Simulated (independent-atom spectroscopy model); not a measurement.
**Neutron scattering length density of CaZnGe₂O₆**

Material: CaZnGe₂O₆, density 4.61 g/cm³ (from a DFT-relaxed cell). Calculated from tabulated bound coherent scattering lengths (real part) and cross sections, with absorption scaled as 1/v; nuclear scattering only.

Wavelength 2.36 Å.

| Quantity | Value |
| --- | --- |
| Scattering length density | 4.93 × 10⁻⁶ Å⁻² |
| Critical q | 0.0157 Å⁻¹ |
| Absorption coefficient | 0.0625 cm⁻¹ |
| Incoherent coefficient | 0.00390 cm⁻¹ |
| N × coherent cross section (no crystal structure) | 0.393 cm⁻¹ |
| 1/e length, absorption and incoherent | 151 mm |
| X-ray scattering length density at Cu Kα (rₑNΣf₁, Henke) | 35.9 × 10⁻⁶ Å⁻² |
